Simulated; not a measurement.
RbCl (rock salt, space group No. 225), r²SCAN in a plane-wave PAW code: ε∞ = 2.24, cell volume 72.36 Å³. Infrared-active transverse modes:

```csv
ω_TO (cm⁻¹),oscillator strength S_xx (e²/amu)
117.5,0.05247
```

Task: Compute the static dielectric constant.

Result: Each mode adds (4.921e7/V) S/ω²: 2.59. So ε0 = 4.83.

Task: What LO frequency does the Lyddane–Sachs–Teller relation give?

Result: ω_LO = ω_TO √(ε0/ε∞) = 172 cm⁻¹.

Space group Fm-3m (rock salt). The r²SCAN relaxation kept the symmetry of its start; phonons on a q-mesh show no instability. Spin–orbit coupling is left out wherever it is not named.

Potentials: the later of the program's two PAW sets.
